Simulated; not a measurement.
# How far is this MgSe3 from the hull?

Computed with an electronic-structure code, DFT PBE, scalar-relativistic, plane waves, PAW. All cells share a 420 eV cutoff and Γ-centred k meshes spaced at most about 0.3 Å⁻¹ (about 0.25 or finer for metals, 2π included). No spin polarisation.

Energies over the elements count from the elements' standard structures at the same level, with no fitted energy shifts.

Temperature and zero-point effects are left out. The reference form of Se is held partly by dispersion forces, which this level lacks.

The competitors are the elements and 2 reference phases of this chemical system (from databases or known types: MgSe, MgSe2), relaxed at the same level; other known phases may be missing.

The candidate was reached from: random cell.

```yaml
crystal:
  lattice:
    - [5.49379, 0.00000, 0.00000]
    - [-2.74690, 4.75776, 0.00000]
    - [0.00000, 0.00000, 3.58529]
  atoms:
    - { symbol: Mg, position: [0.00000, 0.00000, 0.00000] }
    - { symbol: Se, position: [0.50000, 0.00000, 0.50000] }
    - { symbol: Se, position: [0.00000, 0.50000, 0.50000] }
    - { symbol: Se, position: [0.50000, 0.50000, 0.50000] }
```

Problem. Is it stable, and against what?

Solution. Not stable. Its formation energy is 0.028 eV/atom. The lowest competing mixture at this composition is this:

```
phase       space group             source  share of atoms  ΔE_f (eV/atom)
   Se                 -            element          0.5000           0.000
 MgSe  P6_3mc (No. 186)  Materials Project          0.5000          -1.261
```

The mixture lies at -0.630 eV/atom, and the candidate lies 0.66 eV/atom above it. The candidate matches no cell in the subsets of the Crystallography Open Database and the Materials Project at hand. A phase this far over the hull is unlikely to be made.
